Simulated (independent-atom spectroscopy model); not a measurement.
## CsAsF₆: electron backscattering and penetration

Material: CsAsF₆, density 3.957 g/cm³ (from a DFT-relaxed cell). Simulated by single-scattering Monte Carlo in a thick homogeneous target (6000 tracks per energy, so values carry statistical noise): Dirac partial-wave elastic cross sections of free atoms and continuous slowing down by the Joy-Luo formula, without straggling or secondary electrons. Tracks are followed down to 3 % of the beam energy or 100 eV, whichever is larger.

Beam tilt 30° from the normal.

| beam (keV) | backscatter coefficient | mean exit energy / beam energy | depth holding 99 % of tracks (nm) | median deposition depth (nm) | radius holding 90 % of exits (nm) |
| --- | --- | --- | --- | --- | --- |
| 7 | 0.31 | 0.69 | 410 | 120 | 240 |
| 15 | 0.34 | 0.70 | 1400 | 430 | 850 |
| 25 | 0.34 | 0.71 | 3300 | 1000 | 2000 |

Run: 1.4 s of CPU time on 1 thread of Intel(R) Xeon(R) Processor @ 2.60GHz (shared host), peak memory 0.87 GiB.
